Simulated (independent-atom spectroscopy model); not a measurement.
**Microprobe k-ratios of Y₄OsBr₄**

Material: Y₄OsBr₄, density 5.53 g/cm³ (from a DFT-relaxed cell). Simulated microprobe data: single-scattering Monte Carlo (8000 tracks, Dirac elastic cross sections, Joy-Luo stopping), k-ratios against notional pure-element standards, absorption on the way out, no fluorescence or Coster-Kronig feeding. H to Be give no line.

Beam 20 keV at normal incidence, take-off angle 40°.

```tsv
line	mass share (%)	k-ratio	k / mass fraction	escaping fraction	mean depth (nm)
Y Lα	41.1	0.285	0.69	0.48	520
Os Lα	22.0	0.196	0.89	0.97	360
Br Lα	36.9	0.331	0.90	0.57	540
```

Run: 1.1 s of CPU time on 1 thread of Intel(R) Xeon(R) Processor @ 2.60GHz (shared host), peak memory 0.87 GiB. The time includes the standards where they had not yet been cached.
